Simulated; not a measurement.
Ac2S in the antifluorite structure

Computed with an electronic-structure code (plane waves, PAW, 600 eV cutoff): LDA, scalar-relativistic, no spin polarisation, Γ-centred 8×8×8 mesh, 0.05 eV Gaussian smearing. The datasets are the program's generated set soft_2.

Space group Fm-3m (No. 225). a = 7.176 Å, b = 7.176 Å, c = 7.176 Å, α = 90.00°, β = 90.00°, γ = 90.00°
| atom | site | symmetry | x | y | z |
| --- | --- | --- | --- | --- | --- |
| Ac | 8c | -43m | 0.2500 | 0.7500 | 0.7500 |
| S | 4a | m-3m | 0.0000 | 0.0000 | 0.0000 |

This is a trial structure made by placing the elements on a prototype's sites, so it needn't be the stable form.

Cell and atoms are those of this level's equilibrium.

The run used a cell of 3 atoms; the mesh refers to it.

```yaml
Volume: 30.79 Å³/atom
Band_gap: zero (metallic)
Density_of_states_at_the_Fermi_level: 1.5 states/(eV·atom)
f_electrons_orthogonalised_atomic_orbitals: Ac 0.44
Formation_energy_from_the_elements_0_K_uncorrected: -0.90 eV/atom
Bulk_modulus_Birch–Murnaghan: 55 GPa
Pressure_derivative_B0′: 4.5
```

A formal count (Ac³⁺, S²⁻) leaves 4 electrons a formula unit beyond the anions' closed shells. They go into the bands above the anion p states, which fits the metal found.

These numbers lack spin–orbit coupling.

Cost: 5 of the runs behind this (LDA single point; inputs of 3 atoms) needed 3.7 to 20 s of wall time each (median 4 s), on 4 threads (processor not recorded). The program was a development build.
